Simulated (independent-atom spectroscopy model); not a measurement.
## Nb₄AlC₃: microprobe k-ratios

Material: Nb₄AlC₃, density 6.849 g/cm³ (from a DFT-relaxed cell). k-ratios are calculated against notional pure-element standards by Monte Carlo with 8000 tracks; absorption is included, secondary fluorescence is not, and H to Be give no line. Absorption of lines under 1 keV comes from tables that are poor there, so their k-ratios are uncertain by tens of per cent; lines near an edge of the matrix are ill-defined too.

Input settings:

```yaml
task: "epma"
elements: ["Nb", "Al", "C"]
counts: [4, 1, 3]
density: 6.849   # g/cm^3
beam_energy: 15.0   # keV
take_off_angle: 40   # deg
```

Beam 15 keV at normal incidence, take-off angle 40°.

| line | mass share (%) | k-ratio | k / mass fraction | escaping fraction | mean depth (nm) |
| --- | --- | --- | --- | --- | --- |
| Nb Lα | 85.5 | 0.808 | 0.94 | 0.83 | 240 |
| Al Kα | 6.2 | 0.0525 | 0.85 | 0.67 | 250 |
| C Kα | 8.3 | 0.0144 | 0.17 | 0.06 | 280 |

Run: 0.80 s of CPU time on 1 thread of Intel(R) Xeon(R) Processor @ 2.60GHz (shared host), peak memory 0.87 GiB. The time includes the standards where they had not yet been cached.
